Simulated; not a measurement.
Input:

Input:
```yaml
crystal:
  lattice:
    - [-5.1441291569, 5.1441291569, 5.1441291569]
    - [5.1441291569, -5.1441291569, 5.1441291569]
    - [5.1441291569, 5.1441291569, -5.1441291569]
  atoms:
    - { symbol: In, position: [0.2838071789, 0.5338071789, 0.75] }
    - { symbol: In, position: [0.7161928211, 0.4661928211, 0.25] }
    - { symbol: In, position: [0.2161928211, 0.9661928211, 0.25] }
    - { symbol: In, position: [0.7838071789, 0.0338071789, 0.75] }
    - { symbol: In, position: [0.75, 0.2838071789, 0.5338071789] }
    - { symbol: In, position: [0.25, 0.7161928211, 0.4661928211] }
    - { symbol: In, position: [0.25, 0.2161928211, 0.9661928211] }
    - { symbol: In, position: [0.75, 0.7838071789, 0.0338071789] }
    - { symbol: In, position: [0.5338071789, 0.75, 0.2838071789] }
    - { symbol: In, position: [0.4661928211, 0.25, 0.7161928211] }
    - { symbol: In, position: [0.9661928211, 0.25, 0.2161928211] }
    - { symbol: In, position: [0.0338071789, 0.75, 0.7838071789] }
    - { symbol: In, position: [0.0, 0.5, 0.0] }
    - { symbol: In, position: [0.0, 0.0, 0.5] }
    - { symbol: In, position: [0.5, 0.5, 0.5] }
    - { symbol: In, position: [0.5, 0.0, 0.0] }
    - { symbol: O, position: [0.5368541126, 0.7721273564, 0.5442370416] }
    - { symbol: O, position: [0.4631458874, 0.2278726436, 0.4557629584] }
    - { symbol: O, position: [0.7278903148, 0.9926170711, 0.9557629584] }
    - { symbol: O, position: [0.2721096852, 0.0073829289, 0.0442370416] }
    - { symbol: O, position: [0.9631458874, 0.5073829289, 0.2352732437] }
    - { symbol: O, position: [0.0368541126, 0.4926170711, 0.7647267563] }
    - { symbol: O, position: [0.7721096852, 0.7278726436, 0.2647267563] }
    - { symbol: O, position: [0.2278903148, 0.2721273564, 0.7352732437] }
    - { symbol: O, position: [0.5442370416, 0.5368541126, 0.7721273564] }
    - { symbol: O, position: [0.4557629584, 0.4631458874, 0.2278726436] }
    - { symbol: O, position: [0.9557629584, 0.7278903148, 0.9926170711] }
    - { symbol: O, position: [0.0442370416, 0.2721096852, 0.0073829289] }
    - { symbol: O, position: [0.2352732437, 0.9631458874, 0.5073829289] }
    - { symbol: O, position: [0.7647267563, 0.0368541126, 0.4926170711] }
    - { symbol: O, position: [0.2647267563, 0.7721096852, 0.7278726436] }
    - { symbol: O, position: [0.7352732437, 0.2278903148, 0.2721273564] }
    - { symbol: O, position: [0.7721273564, 0.5442370416, 0.5368541126] }
    - { symbol: O, position: [0.2278726436, 0.4557629584, 0.4631458874] }
    - { symbol: O, position: [0.9926170711, 0.9557629584, 0.7278903148] }
    - { symbol: O, position: [0.0073829289, 0.0442370416, 0.2721096852] }
    - { symbol: O, position: [0.5073829289, 0.2352732437, 0.9631458874] }
    - { symbol: O, position: [0.4926170711, 0.7647267563, 0.0368541126] }
    - { symbol: O, position: [0.7278726436, 0.2647267563, 0.7721096852] }
    - { symbol: O, position: [0.2721273564, 0.7352732437, 0.2278903148] }
kpoints:
  mp_grid: { grid: [4, 4, 4] }
  band_path:
    path:
      - [[0.0, 0.0, 0.0], [0.5, -0.5, 0.5], [0.0, 0.0, 0.5], [0.0, 0.0, 0.0], [0.25, 0.25, 0.25], [0.5, -0.5, 0.5]]  # Γ-H-N-Γ-P-H
      - [[0.25, 0.25, 0.25], [0.0, 0.0, 0.5]]  # P-N
      - [VBM, CBM]
    npoints: 10
basis: { xc_grid: 2 }
hamiltonian:
  xc: pbe
  pseudopotentials: { paw: { folder: ./paw }, kind: paw }
scf:
  n_extra_bands: 40
  convergence: { dr2_threshold: 0.0000000001 }
  occupations: { method: fixed }
checkpoint: { write: static.run }
output:
  forces: true
  stress: true
  eigenvalues: true
  cutoff_correction: 700 eV
  dos:
    e_range: [-15.0, 12.0]
    de: 0.05
    nscf_kmesh: { grid: [6, 6, 6] }
    projected: { site_lists: { cell: [In, O] } }
```

Output (shortened):

```
Pseudopotential: In, paw, valence charge 13
Pseudopotential: O, paw, valence charge 6
Functional definition: PBE
Crystal: 40 atoms, lattice volume = 544.497 Å³
Basis set: ecut = 420 eV, 10641 PW (Γ), exchange–correlation on 120×120×120 points (8 copies of the dense FFT grid, shifted against one another)
Bands: 216, of which v1, the nominal top of the filled ones, is band 176 counted from 1 (175 counted from 0)
Symmetry: 24 space group operations
Space group: Ia-3 (ITA 206), of the structure as read, at distance tolerance 8.2e-5 Å
k-points: 8 of 64
SCF iter   1: F=—  HF=-103192.676808 eV  |F-HF|=—  |Δ(HF+E_count)|=         —  Δρ=6.28e-2  dr2=1.64e1  ethr=3.10e-3  ⟨swp⟩=5.0  Hψ=5293  notcnv=0  defer=292
preconditioner: auto → Resta (q_TF=auto, 2.537 Å⁻¹)
SCF iter   2: F=—  HF=-103189.210063 eV  |F-HF|=—  |Δ(HF+E_count)|=    3.47e0  Δρ=3.16e-2  dr2=4.15e0  ethr=3.10e-3  ⟨swp⟩=3.0  Hψ=3380  notcnv=0  defer=292
SCF iter   3: F=—  HF=-103188.241643 eV  |F-HF|=—  |Δ(HF+E_count)|=   9.68e-1  Δρ=7.67e-3  dr2=4.43e-1  ethr=1.18e-3  ⟨swp⟩=2.0  Hψ=2500  notcnv=0  defer=292
SCF iter   4: F=—  HF=-103188.214626 eV  |F-HF|=—  |Δ(HF+E_count)|=   2.70e-2  Δρ=3.67e-3  dr2=6.20e-2  ethr=1.26e-4  ⟨swp⟩=2.0  Hψ=2855  notcnv=0  defer=292
SCF iter   5: F=—  HF=-103188.233711 eV  |F-HF|=—  |Δ(HF+E_count)|=   1.91e-2  Δρ=1.11e-3  dr2=8.74e-3  ethr=1.76e-5  ⟨swp⟩=2.0  Hψ=2045  notcnv=0  defer=298
SCF iter   6: F=—  HF=-103188.243747 eV  |F-HF|=—  |Δ(HF+E_count)|=   1.00e-2  Δρ=2.03e-4  dr2=2.44e-4  ethr=2.48e-6  ⟨swp⟩=2.0  Hψ=2873  notcnv=0  defer=299
SCF iter   7: F=—  HF=-103188.244415 eV  |F-HF|=—  |Δ(HF+E_count)|=   6.68e-4  Δρ=3.75e-5  dr2=8.67e-6  ethr=6.92e-8  ⟨swp⟩=2.0  Hψ=2876  notcnv=0  defer=299
SCF iter   8: F=—  HF=-103188.243499 eV  |F-HF|=—  |Δ(HF+E_count)|=   9.16e-4  Δρ=6.89e-6  dr2=4.49e-7  ethr=2.46e-9  ⟨swp⟩=2.0  Hψ=3133  notcnv=0  defer=281
SCF iter  12: F=-103188.243500 eV  HF=-103188.243500 eV  |F-HF|=1.46e-11  |Δ(HF+E_count)|=  3.06e-10  Δρ=6.00e-8  dr2=1.72e-11  ethr=1.00e-12  ⟨swp⟩=11.9  Hψ=8488  notcnv=0
SCF 1 converged in 12 iterations: F = -103188.243500 eV  dr2 = 1.72e-11
NSCF: frozen V_eff on 18 k-points
NSCF: frozen V_eff on 18 k-points
NSCF: frozen V_eff on 18 k-points
NSCF: frozen V_eff on 18 k-points
NSCF: frozen V_eff on 12 k-points
NSCF: frozen V_eff on 2 k-points
NSCF: frozen V_eff on 10 k-points
NSCF: frozen V_eff on 7 k-points
NSCF: frozen V_eff on 15 k-points
NSCF: frozen V_eff on 4 k-points
NSCF: frozen V_eff on 73 k-points
NSCF: frozen V_eff on 18 k-points
SCF converged after 12 iterations
Free energy (F): -103188.243500 eV
Harris-Foulkes:  -103188.243500 eV  (|F-HF|=1.46e-11)
Internal energy: -103188.243500 eV  (E = F + TS)
E sigma→0 (E₀):  -103188.243500 eV
Estimated correction to a cutoff of 700 eV: -0.101198 eV
Fermi energy:    8.106570 eV
--- Per-component energies (eV) ---
  E_band       = -173.095599
  E_kinetic    = 7554.129167
  E_local      = -23929.552023  (includes V_loc(G=0)·N_el)
  E_nonlocal   = 6529.249724
  E_hartree    = 9413.883976
  E_xc         = -3970.290893
  E_vxc        = -3584.135975  (∫ρ·V_xc dr)
  E_paw        = -71325.666797  (= ΣΔE_a)
  E_vpaw       = -5570.574640  (= ΣTr[D̂ρ^β])
  E_aug_tail   = 0.019853  (compensation charges beyond the density's cutoff)
  E_ewald      = -27460.016508
  E_smearing   =  0.000000  (= −TS)
  E_closure    = 0.000000  (closes the sum)
  Σ components = -103188.243500   (vs F -103188.243500, Δ=0.00e0)
  [band-id]    e_kinetic+e_local+e_nonlocal+2·e_hartree+e_vxc+e_vpaw+e_augmentation_tail = -173.095940   (vs E_band -173.095599, Δ=-3.40e-4)
--- Forces (eV/Å), atoms counted from 1 ---
  atom   1  In     0.00000000     0.00000000     0.00449706
  atom   2  In     0.00000000     0.00000000    -0.00449706
  atom   3  In     0.00000000     0.00000000    -0.00449706
  atom   4  In     0.00000000     0.00000000     0.00449706
  atom   5  In     0.00449706     0.00000000     0.00000000
  atom   6  In    -0.00449706     0.00000000     0.00000000
  atom   7  In    -0.00449706     0.00000000     0.00000000
  atom   8  In     0.00449706     0.00000000     0.00000000
  atom   9  In     0.00000000     0.00449706     0.00000000
  atom  10  In     0.00000000    -0.00449706     0.00000000
  atom  11  In     0.00000000    -0.00449706     0.00000000
  atom  12  In     0.00000000     0.00449706     0.00000000
  atom  13  In     0.00000000     0.00000000     0.00000000
  atom  14  In     0.00000000     0.00000000     0.00000000
  atom  15  In     0.00000000     0.00000000     0.00000000
  atom  16  In     0.00000000     0.00000000     0.00000000
  atom  17  O     -0.00343946     0.00019823     0.00217967
  atom  18  O      0.00343946    -0.00019823    -0.00217967
  atom  19  O      0.00343946    -0.00019823     0.00217967
  atom  20  O     -0.00343946     0.00019823    -0.00217967
  atom  21  O     -0.00343946    -0.00019823    -0.00217967
  atom  22  O      0.00343946     0.00019823     0.00217967
  atom  23  O      0.00343946     0.00019823    -0.00217967
  atom  24  O     -0.00343946    -0.00019823     0.00217967
  atom  25  O      0.00217967    -0.00343946     0.00019823
  atom  26  O     -0.00217967     0.00343946    -0.00019823
  atom  27  O      0.00217967     0.00343946    -0.00019823
  atom  28  O     -0.00217967    -0.00343946     0.00019823
  atom  29  O     -0.00217967    -0.00343946    -0.00019823
  atom  30  O      0.00217967     0.00343946     0.00019823
  atom  31  O     -0.00217967     0.00343946     0.00019823
  atom  32  O      0.00217967    -0.00343946    -0.00019823
  atom  33  O      0.00019823     0.00217967    -0.00343946
  atom  34  O     -0.00019823    -0.00217967     0.00343946
  atom  35  O     -0.00019823     0.00217967     0.00343946
  atom  36  O      0.00019823    -0.00217967    -0.00343946
  atom  37  O     -0.00019823    -0.00217967    -0.00343946
  atom  38  O      0.00019823     0.00217967     0.00343946
  atom  39  O      0.00019823    -0.00217967     0.00343946
  atom  40  O     -0.00019823     0.00217967    -0.00343946
  max |Σ_I F_I| component: 5.64e-18 eV/Å
--- Stress (GPa, compression-positive) ---
        0.001445       0.000000       0.000000
        0.000000       0.001445       0.000000
        0.000000       0.000000       0.001445
  P = ⅓ Tr σ = 0.0014 GPa (0.014 kbar)
--- Band table (eV; the first three rows and the last of 8) ---
  k-point 0: bands = ["-9.3715", "-8.8144", "-8.8144", "-8.7451", "-8.7451", "-8.7451", "-8.6981", "-8.6981", "-8.6981", "-8.6637", "-8.6637", "-8.6637", "-8.4571", "-8.4571", "-8.4571", "-8.4472", "-8.4472", "-8.3854", "-8.3854", "-8.3854", "-8.3240", …
  k-point 1: bands = ["-9.3068", "-8.9232", "-8.8566", "-8.8189", "-8.7914", "-8.7516", "-8.6996", "-8.6772", "-8.6580", "-8.6505", "-8.6170", "-8.5847", "-8.4812", "-8.4640", "-8.4426", "-8.4347", "-8.4196", "-8.4143", "-8.3788", "-8.3711", "-8.3360", …
  k-point 2: bands = ["-9.1353", "-9.1353", "-8.8746", "-8.8746", "-8.7962", "-8.7962", "-8.6594", "-8.6594", "-8.6211", "-8.6211", "-8.5450", "-8.5450", "-8.5199", "-8.5199", "-8.4616", "-8.4616", "-8.3989", "-8.3989", "-8.3830", "-8.3830", "-8.3104", …
  k-point 7: bands = ["-8.9738", "-8.9738", "-8.9738", "-8.8750", "-8.8750", "-8.8750", "-8.7462", "-8.7462", "-8.7462", "-8.7349", "-8.4796", "-8.4796", "-8.4600", "-8.4600", "-8.4576", "-8.4576", "-8.4576", "-8.3588", "-8.3588", "-8.3588", "-8.2512", …
```

Cost: about 14 core-minutes (a rough figure) on shared cores.

The cell was relaxed with PBE under the symmetry of its start. Spin–orbit coupling is left out wherever it is not named.

Potentials: the earlier of the program's two PAW sets.

The program is a plane-wave DFT code.
